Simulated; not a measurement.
One stationary structure of CdSe. Space group Fm-3m (No. 225), rock salt type. Calculation: PBE (plane waves to 420 eV, PAW, scalar-relativistic).

```cif
data_CdSe
_chemical_formula_sum 'Cd1 Se1'
_space_group_name_H-M_alt 'P 1'
_space_group_IT_number 1
_cell_length_a 4.05717
_cell_length_b 4.05717
_cell_length_c 4.05717
_cell_angle_alpha 60.000
_cell_angle_beta 60.000
_cell_angle_gamma 60.000
loop_
_space_group_symop_operation_xyz
  'x, y, z'
loop_
_atom_site_label
_atom_site_type_symbol
_atom_site_fract_x
_atom_site_fract_y
_atom_site_fract_z
_atom_site_occupancy
Cd1 Cd 0.50000 0.50000 0.50000 1
Se1 Se 0.00000 0.00000 0.00000 1
```

For CdSe, the volume per atom is 23.61 Å³. The shortest distances comes out as Cd–Se 2.87 Å and the k-mesh is 14×14×14.

No spin polarisation in the result.

The run could not lose the symmetry of its start.

The relaxed structure has the type that CdSe is known to take under pressure; here it was relaxed at zero pressure, from a generated start.
